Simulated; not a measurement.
**Question.** Each is relaxed and computed with DFT-PBEsol with PAW potentials. Which is the only metal?
(A) SnGe, P-6m2 (Sn on 1a, Ge on 1f)
(B) SiGe, wurtzite
(C) Zn2SnO4, spinel
(D) MgSnO3, cubic perovskite

**Answer.** A, SnGe, P-6m2 (Sn on 1a, Ge on 1f). SnGe: metal; Zn2SnO4: gap 0.44 eV (direct); SiGe: gap 0.35 eV (indirect); MgSnO3: gap 0.97 eV (indirect). Constructed cells (a structure type filled with these elements, in neither database checked): SnGe, P-6m2 (Sn on 1a, Ge on 1f); MgSnO3, cubic perovskite. Built on a structure type that need not be the filed one of that space group: Zn2SnO4, spinel. Standing as an ambient phase not checked: Zn2SnO4, spinel; SiGe, wurtzite. Unstable at this level: MgSnO3, cubic perovskite. All cells were relaxed under the symmetry of their starts (and spin orders); stability against distortions was not tested throughout. Scalar-relativistic: spin–orbit coupling is off unless named, which matters more the heavier the elements.

Potentials: the earlier of the program's two PAW sets. The files were generated under PBE; for other functionals the program regenerates the frozen cores, and for LDA and PBEsol the local potential too.
